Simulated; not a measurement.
# Two-dimensional Nb₂NTe₂, first-principles data

Nb$_{2}$NTe$_{2}$:
```
CELL_PARAMETERS angstrom
      3.42656     0.00000     0.00000
     -1.71328     2.96749     0.00000
      0.00000     0.00000    39.00000
ATOMIC_POSITIONS crystal
  Te 0.33333 0.66667 0.42015
  Nb 0.66667 0.33333 0.47309
  N  0.00000 0.00000 0.50000
  Nb 0.33333 0.66667 0.52691
  Te 0.66667 0.33333 0.57985
```
The layer is periodic in x and y and isolated along z.

Method: PBE (plane waves, PAW). Lattice and atoms are relaxed at this level; other levels are named.

Structure:

- In-plane lattice: a = 3.427 Å
- Distance between the outermost nuclei: 6.23 Å

Electronic structure:

Electronic character: metallic
Work function: 4.12 eV
Gap with spin–orbit coupling: none

Phonons:

- Highest zone-centre frequency: 474 cm⁻¹
- Dynamical stability at Γ: no clearly imaginary mode

Space group P-3m1 (M2XT2 MXene (fcc sites)-type). The layer was typed in or built on a layer type; whether it exists free-standing was not checked. The cell was relaxed with PBE under the symmetry of its start. The workflow began spin-polarised and lost its moments. As this level gives no gap, phonon frequencies hold no LO–TO term and depend on the k-mesh and smearing (Fermi–Dirac, 0.1 eV here). Scalar-relativistic: spin–orbit coupling is off unless named, which matters more the heavier the elements.

Potentials: the later of the program's two PAW sets.
